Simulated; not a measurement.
A plane-wave DFT run (scalar-relativistic PAW potentials unless the input names others): input and command.

```yaml
crystal:
  lattice:
    - [0.0, 2.2866158331, -2.2866158331]
    - [4.7199505153, 0.0, 0.0]
    - [-2.3599752577, -4.5525227376, -2.2659069045]
  atoms:
    - { symbol: Ti, position: [1.0, 0.0, 1.0] }
    - { symbol: Sn, position: [0.3328945305, 0.3328945305, 0.665789061] }
    - { symbol: Sn, position: [0.6671054695, 0.6671054695, 0.334210939] }
    - { symbol: C, position: [0.0, 0.5, 0.0] }
    - { symbol: C, position: [0.3422409797, 0.8422409797, 0.6844819594] }
    - { symbol: C, position: [0.6577590203, 0.1577590203, 0.3155180406] }
basis:
  ecutwfc: 420
kpoints:
  mp_grid: { grid: [12, 12, 12] }
hamiltonian:
  xc: pbesol
  hubbard: { sites: [{ species: Ti, l: d, u_eff: 1.0 }], double_counting: fll }
scf:
  occupations: { method: gaussian, width: 0.1 }
output:
  forces: true
  eigenvalues: true
  stress: true
```

```bash
dft run input.yaml --threads 1 --pin off --max-ram 2560MiB --backend cpu --events-out ev --progress --plain --runs-dir out
```

Abridged log:
```
Basis set: ecut = 420 eV, 1435 PW (Γ), exchange–correlation on 48×64×80 points (8 copies of the dense FFT grid, shifted against one another)
Bands: 32, of which v1, the nominal top of the filled ones, is band 26 counted from 1 (25 counted from 0)
Symmetry: 8 space group operations
k-points: 280 of 1728
SCF iter   1: F=—  HF=-15111.138780 eV  |F-HF|=—  |Δ(HF+E_count)|=         —  Δρ=1.07e-1  dr2=1.25e1  ethr=3.10e-3  ⟨swp⟩=6.8  Hψ=40822  notcnv=0
SCF iter   2: F=—  HF=-15108.661671 eV  |F-HF|=—  |Δ(HF+E_count)|=    2.48e0  Δρ=5.21e-2  dr2=4.40e0  ethr=3.10e-3  ⟨swp⟩=3.1  Hψ=21452  notcnv=0  defer=390
SCF iter   3: F=—  HF=-15108.199388 eV  |F-HF|=—  |Δ(HF+E_count)|=   4.62e-1  Δρ=3.52e-2  dr2=1.17e0  ethr=3.10e-3  ⟨swp⟩=3.1  Hψ=19308  notcnv=0  defer=371
SCF iter   4: F=—  HF=-15107.923939 eV  |F-HF|=—  |Δ(HF+E_count)|=   2.75e-1  Δρ=1.06e-2  dr2=1.03e-1  ethr=2.24e-3  ⟨swp⟩=2.4  Hψ=14796  notcnv=0  defer=373
SCF iter   5: F=—  HF=-15107.896543 eV  |F-HF|=—  |Δ(HF+E_count)|=   2.74e-2  Δρ=1.92e-3  dr2=4.52e-3  ethr=1.98e-4  ⟨swp⟩=2.0  Hψ=12510  notcnv=0  defer=373
SCF iter   6: F=—  HF=-15107.895619 eV  |F-HF|=—  |Δ(HF+E_count)|=   9.24e-4  Δρ=5.57e-4  dr2=2.79e-4  ethr=8.69e-6  ⟨swp⟩=2.0  Hψ=11029  notcnv=0  defer=373
SCF iter   7: F=—  HF=-15107.895596 eV  |F-HF|=—  |Δ(HF+E_count)|=   2.27e-5  Δρ=2.29e-4  dr2=6.04e-5  ethr=5.37e-7  ⟨swp⟩=2.0  Hψ=11479  notcnv=0  defer=373
SCF iter   8: F=—  HF=-15107.895587 eV  |F-HF|=—  |Δ(HF+E_count)|=   9.29e-6  Δρ=9.21e-5  dr2=1.18e-5  ethr=1.16e-7  ⟨swp⟩=2.0  Hψ=11878  notcnv=0  defer=373
SCF iter   9: F=—  HF=-15107.895585 eV  |F-HF|=—  |Δ(HF+E_count)|=   1.61e-6  Δρ=1.91e-5  dr2=4.32e-7  ethr=2.28e-8  ⟨swp⟩=2.1  Hψ=10754  notcnv=0  defer=373
SCF iter  10: F=-15107.895585 eV  HF=-15107.895585 eV  |F-HF|=2.08e-8  |Δ(HF+E_count)|=   4.59e-8  Δρ=4.94e-6  dr2=2.59e-8  ethr=1.92e-10  ⟨swp⟩=11.5  Hψ=43773  notcnv=0
SCF 1 converged in 10 iterations: F = -15107.895585 eV  dr2 = 2.59e-8
SCF converged after 10 iterations
Free energy (F): -15107.895585 eV
Harris-Foulkes:  -15107.895585 eV  (|F-HF|=2.08e-8)
Internal energy: -15107.888447 eV  (E = F + TS)
E sigma→0 (E₀):  -15107.892016 eV
Entropy (-TS):   -0.007138 eV (-1.190 meV/atom)
Fermi energy:    14.476445 eV
--- Forces (eV/Å), atoms counted from 1 ---
  atom   1  Ti     0.00000000     0.00000000     0.00000000
  atom   2  Sn     0.00000000     0.01125074     0.01125074
  atom   3  Sn     0.00000000    -0.01125074    -0.01125074
  atom   4  C      0.00000000     0.00000000     0.00000000
  atom   5  C      0.00000000     0.00991930     0.00991930
  atom   6  C      0.00000000    -0.00991930    -0.00991930
--- Stress (GPa, compression-positive) ---
        0.032998       0.000000       0.000000
        0.000000       0.524518       0.081876
        0.000000       0.081876       0.524518
  P = ⅓ Tr σ = 0.3607 GPa (3.607 kbar)
Occupation matrices written to <dir>
```

Apart from outputs, empty bands and the relaxation, which only the reference makes, the input differs from a reference run on usual settings in hamiltonian.hubbard: not typed → {"sites": [{"species": "Ti", "l": "d", "u_eff": 1.0}], "double_counting": "fll"}. The reference, at the same geometry, ended its own course with pressure 0.02 GPa, largest force 0.000 eV/Å, no gap on the mesh. This run converged in 10 SCF iterations with an energy at zero smearing 148 meV/atom above the reference's (the Hamiltonian itself differs), pressure 0.36 GPa, largest force 0.016 eV/Å, no gap on the mesh.

Time: 32 s on 1 thread of Intel(R) Xeon(R) 6975P-C (Granite Rapids), with other jobs on the host, peak memory 1.3 GiB.